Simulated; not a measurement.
**BaCd₂Sb₂, first-principles data**

BaCd2Sb2:
```yaml
crystal:
  lattice:
    - [4.86222, 0.00000, 0.00000]
    - [-2.43111, 4.21080, 0.00000]
    - [0.00000, 0.00000, 8.14044]
  atoms:
    - { symbol: Ba, position: [0.00000, 0.00000, 0.00000] }
    - { symbol: Cd, position: [0.66667, 0.33333, 0.63285] }
    - { symbol: Cd, position: [0.33333, 0.66667, 0.36715] }
    - { symbol: Sb, position: [0.66667, 0.33333, 0.26245] }
    - { symbol: Sb, position: [0.33333, 0.66667, 0.73755] }
```

Space group P-3m1 (No. 164); conventional cell a = b = 4.8622 Å, c = 8.1404 Å, α = β = 90.00°, γ = 120.00°.

Method: DFT-PBE with PAW potentials. Structure relaxed to zero pressure with the same functional. Other levels are named where they apply.

**Cell and energy**

| Item | Result |
|---|---|
| Volume per atom | 33.33 Å³ |
| Density | 6.03 g/cm³ |
| Formation energy from the elements (no fitted shifts) | -54 kJ/mol-atom |

**Electronic structure**

| Property | Value |
|---|---|
| Electronic character | no gap, with almost no states at the Fermi level (zero-gap or semimetallic) |
| Density of states at the Fermi level | 0.03 states/eV per atom (mean over ±0.08 eV) |
| HSE06 gap on the PBE cell | 0.45 eV (a hybrid on a coarse mesh can open a false gap in a semimetal) |
| Gap with spin–orbit coupling | none (metallic) |

**Mechanics**

| Property | Result |
|---|---|
| Bulk modulus (Birch–Murnaghan fit) | 356 kbar |
| Pressure derivative B′ | 4.5 |

**Phonons**

| Property | Result |
|---|---|
| Highest zone-centre frequency | 128 cm⁻¹ |
| Zone-centre stability | no imaginary mode at Γ |

**Charges**

| Property | Value |
|---|---|
| Bader charges | Ba +1.26, Cd +0.26, Sb -0.89 e |

The workflow started from a Materials Project entry (that database holds measured and hypothetical structures alike); the Crystallography Open Database copy checked does not list it. Whether it is the stable phase at ambient conditions was not checked. The cell was relaxed with PBE under the symmetry of its start. A small band overlap can be real or an error of a semilocal functional. As this level gives no gap, phonon frequencies hold no LO–TO term and depend on the k-mesh and smearing (Fermi–Dirac, 0.1 eV here). The references are the lowest solids computed at this level, not always the standard phases. Scalar-relativistic: spin–orbit coupling is off unless named, which matters more the heavier the elements.

Potentials: the later of the program's two PAW sets.
